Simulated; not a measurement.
# Calculated 41K nuclear quadrupole resonance for K₃VS₄

Cell: a Materials Project structure (computed, not necessarily an observed phase) whose atoms were relaxed with PBE, the cell held.

Space group Pnma (No. 62); a = 9.1511, b = 10.5830, c = 9.2085 Å.

```csv
site,Wyckoff,site symmetry,x,y,z
K1,8d,1,0.0531,0.9550,0.2077
K2,4c,.m.,0.1381,0.2500,0.4167
V,4c,.m.,0.7833,0.7500,0.0144
S17,8d,1,0.3317,0.0819,0.0510
S18,4c,.m.,0.1975,0.2500,0.7520
S22,4c,.m.,0.9997,0.2500,0.0798
```

One atom of each set is listed.

Computed with an electronic-structure code: DFT, r2SCAN, plane waves and PAW, scalar-relativistic, 500 eV cutoff, Γ-centred 3×3×3 k-points, Fermi–Dirac smearing 0.02 eV.

41K: I = 3/2, Q = 73.40 mb (year-2017 value). Static lattice, zero field.

Sites with a gradient: K1 (8 atoms; 7 S at 3.18–3.46 Å; also 1 K at 3.75 Å); K2 (4 atoms; 7 S at 3.14–3.73 Å; also 2 K at 3.75 Å, 2 S at 4.20 Å).

Task: The simulated spectrum has lines at 1.27, 1.61 MHz. Sort them into the sets that belong together, and say which site each set most likely comes from.

Result: For I = 3/2 there is one line, ν = (|C_Q|/2)(1 + η²/3)^½. K1: 1.27 MHz (|C_Q| = 2.38 MHz, η = 0.63). K2: 1.61 MHz (|C_Q| = 3.02 MHz, η = 0.65).

The sites follow from the calculation. Like point charges on the first shell alone (each adding as 1/d³) would give the same order.

The run behind this (32 atoms in its input) needed 47 s (wall time) on 4 threads of AMD EPYC 9R14 (Zen 4), with a peak memory of 5.5 GiB. The command was `dft run input.yaml --threads 4 --pin off --max-ram 8192MiB --backend cpu --events-out ev --progress --plain --runs-dir out`. The host was shared, so the time is rough. The program was a development build.
